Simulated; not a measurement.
An input:

Input:
```yaml
crystal:
  lattice:
    - [4.2848906399, 0.0, 0.0]
    - [0.0, 5.4221457946, 0.0]
    - [0.0, 0.0, 4.8275518173]
  atoms:
    - { symbol: Cu, position: [0.5, 0.0, 0.2980355526] }
    - { symbol: Cu, position: [0.0, 0.5, 0.7019644474] }
    - { symbol: Cu, position: [0.0, 0.7530755588, 0.1542286222] }
    - { symbol: Cu, position: [0.0, 0.2469244412, 0.1542286222] }
    - { symbol: Cu, position: [0.5, 0.7469244412, 0.8457713778] }
    - { symbol: Cu, position: [0.5, 0.2530755588, 0.8457713778] }
    - { symbol: Sn, position: [0.5, 0.5, 0.3437683955] }
    - { symbol: Sn, position: [0.0, 0.0, 0.6562316045] }
kpoints:
  mp_grid: { grid: [10, 8, 9] }
hamiltonian:
  xc: r2scan
  pseudopotentials: { kind: paw }
scf:
  occupations: { method: gaussian, width: 0.1 }
relax:
  f_tol: 0.01
  max_steps: 60
  cell: { stress_tol: 0.015 }
output: { eigenvalues: true }
```

**Question.** How many symmetry operations and irreducible k-points will the run report?

**Answer.** 8 operations, 150 of 720 k-points.

**Question.** With a cutoff of 500 eV, how many plane waves at Γ?

**Answer.** 2849.

It took around 25 core-minutes (rough) on shared server cores.

Space group Pmmn. The workflow started from a Materials Project entry (that database holds measured and hypothetical structures alike); the Crystallography Open Database files this formula in space group No. 59, but the cells were not matched. Whether it is the stable phase at ambient conditions was not checked. The cell was relaxed with r²SCAN under the symmetry of its start; whether a distortion lowers the energy is not shown. No spin polarisation was allowed. Scalar-relativistic: spin–orbit coupling is off unless named, which matters more the heavier the elements.

Potentials: the later of the program's two PAW sets.

The program is a plane-wave DFT code.
